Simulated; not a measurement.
Consider the following.

Cr₃Si:
Space group Pm-3n (No. 223); a = b = c = 4.4797 Å, α = β = γ = 90.00°

```tsv
atom	site	symmetry	x	y	z
Si	2a	m-3.	0.0000	0.0000	0.0000
Cr	6c	-4m.2	0.0000	0.5000	0.2500
```

This is the r²SCAN-relaxed structure.

Q: All from r²SCAN in a plane-wave PAW code, unless another level is named. Predict the electronic character.

A: metallic (no gap).

Q: Next, the formation energy from the elements (no fitted shifts)?

A: -0.15 eV/atom.

Q: What about the density of states at the Fermi level?

A: 0.64 states/eV per atom (mean over ±0.08 eV).

The cell was relaxed with r²SCAN under the symmetry of its start; of distortions, only those at the zone centre were tested. The workflow began spin-polarised and lost its moments. The references are the lowest solids computed at this level, not always the standard phases.

Potentials: the later of the program's two PAW sets.
